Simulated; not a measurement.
Cr₂F₂N:
```yaml
crystal:
  lattice:
    - [3.01994, 0.00000, 0.00000]
    - [0.00000, 5.30634, 0.00000]
    - [0.00000, 0.00000, 35.00000]
  atoms:
    - { symbol: F, position: [0.50000, 0.83897, 0.43562] }
    - { symbol: Cr, position: [0.50000, 0.17381, 0.46887] }
    - { symbol: N, position: [0.00000, 0.00000, 0.50000] }
    - { symbol: Cr, position: [0.50000, 0.82619, 0.53113] }
    - { symbol: F, position: [0.50000, 0.16103, 0.56438] }
    - { symbol: F, position: [0.00000, 0.33897, 0.43562] }
    - { symbol: Cr, position: [0.00000, 0.67381, 0.46887] }
    - { symbol: N, position: [0.50000, 0.50000, 0.50000] }
    - { symbol: Cr, position: [0.00000, 0.32619, 0.53113] }
    - { symbol: F, position: [0.00000, 0.66103, 0.56438] }
```
The run is spin-polarised.
Free-standing layer in the xy plane with vacuum along z and no interaction between images.

Relaxed with PBE.

Task: All from PBE in a plane-wave PAW code, unless another level is named. Give the magnetic order.

Result: antiferromagnetic.

Space group C2/m (M2XT2 MXene (fcc sites)-type). The layer was typed in or built on a layer type; whether it exists free-standing was not checked. Symmetry was held in the PBE relaxation, as lowered by the spin order; its stability against distortions is not shown here. Spin order of the final state: antiferromagnetic, chosen from 4 collinear starts compared on coarse meshes (ties went to the first, and starts can fall back to one state), not a proven ground state. The program gave a warning on the electronic state, which may not be the lowest. No Hubbard U is applied.

Potentials: the later of the program's two PAW sets.
